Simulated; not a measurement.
input.yaml:

```yaml
crystal:
  lattice:
    - [4.196533165, 0.0, 0.0]
    - [-2.0982665824, 3.6343043285, 0.0]
    - [0.0, 0.0, 10.3727773332]
  atoms:
    - { symbol: Cm, position: [0.0, 0.0, 0.0], spin: 7.0 }
    - { symbol: Cm, position: [0.0, 0.0, 0.5], spin: 7.0 }
    - { symbol: I, position: [0.3333333333, 0.6666666667, 0.25] }
    - { symbol: I, position: [0.6666666667, 0.3333333333, 0.75] }
basis:
  ecutwfc: 420
  ecutrho_ratio: 4
kpoints:
  mp_grid: { grid: [6, 6, 2] }
hamiltonian:
  xc: pbe
  hubbard: { sites: [{ species: Cm, l: f, u_eff: 4.0 }] }
scf:
  occupations: { method: gaussian, width: 0.05 }
  lower_state_search: "off"
output:
  forces: true
  stress: true
  eigenvalues: true
  populations: true
  hubbard: { sites: [{ species: Cm, l: f }] }
magnetization:
  spin_polarized: true
checkpoint:
  read: start.run
```

Launched as:
```sh
dft run input.yaml --threads 2 --pin off --max-ram 3072MiB --backend cpu --events-out ev --progress --plain --runs-dir out
```

The folder start.run holds the converged state of an earlier run on the same cell, on a coarser mesh; the run starts from that state's density and uses only the symmetry operations that the state has.

The cell came from substitution into a structure type; whether the compound takes it is for experiment to say.

**Question.** Predict the main results.

**Answer.** Pressure -5.1 GPa, gap on the mesh zero (metallic), site spin moments Cm 7.15 μB (PBE+U, scalar-relativistic).

The output:

```
I: projections on atomic orbitals take those of the free atom [Kr] 4d10 5s2 5p5, of charge +0.00 (hamiltonian.pseudopotentials.projection_atoms); the dataset's partial waves leave at most 9.4e-6 of an orbital's norm unspanned inside its sphere
Pseudopotentials: kind: paw
Pseudopotential: Cm, paw, valence charge 18, recommended cutoff 420 eV (normal), Cm.paw
Pseudopotential: I, paw, valence charge 17, recommended cutoff 420 eV (normal), I.paw
Crystal: 4 atoms, lattice volume = 158.200 Å³
Basis set: ecut = 420 eV, 3041 PW (Γ), exchange–correlation on 60×60×144 points (8 copies of the dense FFT grid, shifted against one another)
Bands: 51, of which v1, the nominal top of the filled ones, is band 35 counted from 1 (34 counted from 0)
Symmetry: 24 space group operations
Space group: P63/mmc (ITA 194), of the structure as read, at distance tolerance 5.4e-5 Å
Magnetic group: BNS 194.263 (UNI 1493), of the structure as read, at distance tolerance 5.4e-5 Å
k-points: 14 of 72
Initial density: read from a saved state, or passed on in memory by an earlier SCF of this step, an earlier step, the calling program or the single point that the run made first
Starting moments: Σ|m| = 14 μB on 2 of 4 sites; this step starts from the density that it was given
Initial wavefunctions: pseudopotential atomic-orbital guess
Functional: x = pbe(κ = 0.804, μ = 0.21951), c = pbe(β = 0.06672)
iter 1 solved again at ethr=6.05e-6 eV; its pass at ethr=3.10e-3 eV (dr2=4.23e-3 eV) is discarded
```

```
SCF iter   1: F=—  HF=-47415.784111 eV  |F-HF|=—  |Δ(HF+E_count)|=         —  Δρ=1.99e-3 (↑1.99e-3 ↓1.61e-3)  dr2=4.15e-3  dr2_m=3.88e-3  M=15.549 μB ∫|m|=15.678 μB
SCF iter   2: F=—  HF=-47415.790370 eV  |F-HF|=—  |Δ(HF+E_count)|=   6.26e-3  Δρ=1.80e-3 (↑1.80e-3 ↓1.49e-3)  dr2=2.53e-3  dr2_m=3.43e-3  M=15.454 μB ∫|m|=15.586 μB
SCF iter   3: F=—  HF=-47415.820479 eV  |F-HF|=—  |Δ(HF+E_count)|=   3.01e-2  Δρ=1.84e-3 (↑1.82e-3 ↓1.84e-3)  dr2=1.95e-3  dr2_m=4.58e-3  M=14.956 μB ∫|m|=15.118 μB
SCF iter   4: F=—  HF=-47415.835265 eV  |F-HF|=—  |Δ(HF+E_count)|=   1.48e-2  Δρ=1.57e-3 (↑1.42e-3 ↓1.57e-3)  dr2=4.38e-3  dr2_m=2.86e-3  M=14.841 μB ∫|m|=15.001 μB
SCF iter   5: F=—  HF=-47415.818023 eV  |F-HF|=—  |Δ(HF+E_count)|=   1.72e-2  Δρ=1.94e-3 (↑1.88e-3 ↓1.94e-3)  dr2=2.64e-3  dr2_m=5.03e-3  M=14.977 μB ∫|m|=15.136 μB
SCF iter   6: F=—  HF=-47415.822219 eV  |F-HF|=—  |Δ(HF+E_count)|=   4.20e-3  Δρ=1.86e-3 (↑1.79e-3 ↓1.86e-3)  dr2=2.61e-3  dr2_m=4.59e-3  M=14.940 μB ∫|m|=15.101 μB
SCF iter   7: F=—  HF=-47415.818748 eV  |F-HF|=—  |Δ(HF+E_count)|=   3.47e-3  Δρ=1.92e-3 (↑1.89e-3 ↓1.92e-3)  dr2=2.11e-3  dr2_m=5.03e-3  M=14.971 μB ∫|m|=15.131 μB
SCF iter   8: F=—  HF=-47415.810301 eV  |F-HF|=—  |Δ(HF+E_count)|=   8.45e-3  Δρ=1.92e-3 (↑1.90e-3 ↓1.92e-3)  dr2=1.95e-3  dr2_m=5.07e-3  M=15.069 μB ∫|m|=15.225 μB
SCF iter   9: F=—  HF=-47415.822068 eV  |F-HF|=—  |Δ(HF+E_count)|=   1.18e-2  Δρ=1.90e-3 (↑1.88e-3 ↓1.90e-3)  dr2=2.02e-3  dr2_m=4.93e-3  M=14.941 μB ∫|m|=15.099 μB
SCF iter  10: F=—  HF=-47415.826718 eV  |F-HF|=—  |Δ(HF+E_count)|=   4.65e-3  Δρ=1.77e-3 (↑1.77e-3 ↓1.77e-3)  dr2=1.31e-3  dr2_m=4.35e-3  M=14.905 μB ∫|m|=15.063 μB
...
SCF iter  14: F=—  HF=-47415.851502 eV  |F-HF|=—  |Δ(HF+E_count)|=   7.94e-5  Δρ=7.16e-5 (↑7.05e-5 ↓7.16e-5)  dr2=8.05e-6  dr2_m=6.40e-6  M=14.733 μB ∫|m|=14.862 μB
SCF iter  15: F=—  HF=-47415.851533 eV  |F-HF|=—  |Δ(HF+E_count)|=   3.07e-5  Δρ=1.88e-5 (↑1.88e-5 ↓1.79e-5)  dr2=4.81e-7  dr2_m=4.13e-7  M=14.730 μB ∫|m|=14.857 μB
SCF iter  16: F=—  HF=-47415.851534 eV  |F-HF|=—  |Δ(HF+E_count)|=   1.10e-6  Δρ=1.36e-5 (↑1.31e-5 ↓1.36e-5)  dr2=1.92e-7  dr2_m=2.29e-7  M=14.730 μB ∫|m|=14.856 μB
SCF iter  17: F=-47415.851535 eV  HF=-47415.851535 eV  |F-HF|=2.88e-8  |Δ(HF+E_count)|=   1.15e-6  Δρ=2.98e-6 (↑2.44e-6 ↓2.98e-6)  dr2=2.42e-8  dr2_m=8.62e-9  M=14.729 μB ∫|m|=14.855 μB
```

```
SCF 1 converged in 17 iterations: F = -47415.851535 eV  dr2 = 2.42e-8
SCF converged after 17 iterations
Magnetization: 14.7286 μB (42.3643 up, 27.6357 down)
Absolute magnetization: 14.8555 μB (∫|ρ↑−ρ↓|, with the PAW one-centre terms)
Per-site moments (μB) at R_I (Å): [(7.14533, 1.46394), (7.14533, 1.46394), (-0.02609, 1.46394), (-0.02609, 1.46394)]
Free energy (F): -47415.851535 eV
E sigma→0 (E₀):  -47415.849973 eV
Entropy (-TS):   -0.003124 eV (-0.781 meV/atom)
Fermi energy:    10.329472 eV
--- Forces (eV/Å), atoms counted from 1 ---
  atom   1  Cm     0.00000000     0.00000000     0.00000000
  atom   2  Cm     0.00000000     0.00000000     0.00000000
  atom   3  I      0.00000000     0.00000000     0.00000000
  atom   4  I      0.00000000     0.00000000     0.00000000
--- Stress (GPa, compression-positive) ---
       -6.263096       0.000000       0.000000
        0.000000      -6.263096       0.000000
        0.000000       0.000000      -2.652712
  P = ⅓ Tr σ = -5.0596 GPa (-50.596 kbar)
--- Löwdin populations: 4 sites ---
  site symbol       q [e]    m [muB]
     0     Cm     17.9090     7.4055
     1     Cm     17.9090     7.4055
     2      I     16.9939    -0.0466
     3      I     16.9939    -0.0466
--- Occupation matrices: 2 shells (run DFT+U table (all-electron-ortho-atomic); ε = 8.77e-4) ---
  Cm0 f_5F up     Tr n = 6.9965  λ = 0.999 0.999 0.999 1.000 1.000 1.000 1.000
  Cm0 f_5F dn     Tr n = 0.0425  λ = 0.001 0.002 0.002 0.004 0.006 0.013 0.013
  Cm1 f_5F up     Tr n = 6.9965  λ = 0.999 0.999 0.999 1.000 1.000 1.000 1.000
  Cm1 f_5F dn     Tr n = 0.0425  λ = 0.001 0.002 0.002 0.004 0.006 0.013 0.013
```

For elements this heavy, spin–orbit coupling would shift levels and gaps; it isn't included here. Site moments are of spin, integrated over atomic spheres. No antiparallel order was tried. The k-mesh is coarse, so small energy differences aren't converged.

Timing: the PBE+U single point behind this (4 atoms in its input) took 31 s on 2 threads (processor not recorded). The program was a development build.
